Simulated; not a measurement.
PbI2 in space group P6_3mc (No. 186; Pb on 2b, I on 2b, I on 2a), DFT-PBE with PAW potentials. The conduction-band minimum lies at Γ, with 1 equivalent valley. Second derivatives d²E/dk² of the lowest band at one valley (eV·Å²), along Cartesian directions:

| direction | d²E/dk² |
|---|---|
| [100] | 28.53 |
| [010] | 28.53 |
| [001] | 3.561 |
| [110] | 28.53 |
| [101] | 16.05 |
| [011] | 16.05 |

### Question
Find the principal effective masses, the density-of-states mass and the conductivity mass.

### Answer
Off-diagonal terms follow from H_xy = H[110] − (H_xx + H_yy)/2, and m*/mₑ = 7.620 eV·Å² over each eigenvalue: 0.27, 0.27, 2.1. One valley's DOS mass (m₁m₂m₃)^(1/3) = 0.53, conductivity mass 3/(Σ 1/mᵢ) = 0.38 mₑ.

### Question
What effective density of states Nc follows at 300 K for parabolic valleys?

### Answer
Nc = 2.509e19 × 1 × (0.53)^(3/2) ≈ 9.7e18 cm⁻³.

The workflow started from an entry of the Crystallography Open Database (COD), which files this formula under 4 space groups. It is not the phase usual at ambient conditions (space group No. 164). The cell was relaxed with PBE under the symmetry of its start; whether a distortion lowers the energy is not shown. The volume lies over 15 % above that of the usual cell of this phase: another minimum, or an error of the functional. A crystal of weakly bound layers computed without a dispersion correction: the cell and the soft elastic constants depend strongly on that. Scalar-relativistic: spin–orbit coupling is off unless named, which matters more the heavier the elements.

Potentials: the later of the program's two PAW sets.

Edges and masses are those of Kohn–Sham bands, whose gap is no quasiparticle gap.
